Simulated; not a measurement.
CuF (zinc blende, F-43m) under volume change, PBE in a plane-wave PAW code, scaled uniformly.

```csv
V (Å³/atom),E − E(relaxed) (meV/atom),P (GPa)
13.191,?,?
13.626,11.4,4.43
14.061,2.7,2.03
14.496,0.0,0.01
14.931,2.3,-1.68
15.366,?,?
15.800,18.9,-4.28
```

Problem. What belongs in the gaps?

Solution. 
- 13.191, E − E(relaxed) (meV/atom): 27.1
- 13.191, P (GPa): 7.30
- 15.366, E − E(relaxed) (meV/atom): 8.8
- 15.366, P (GPa): -3.09

Problem. What does a third-order Birch–Murnaghan fit give for V₀, B₀ and B′?

Solution. V₀ = 14.50 Å³/atom, B₀ = 61.3 GPa, B′ = 4.8.

The workflow started from an entry of the Crystallography Open Database (COD). Its standing as an ambient phase is unchecked. The PBE relaxation kept the symmetry of its start; whether a distortion lowers the energy is not shown. The run is not spin-polarised. The volume moved by 51 % from the start of the relaxation. No Hubbard U is applied.

Potentials: the later of the program's two PAW sets.
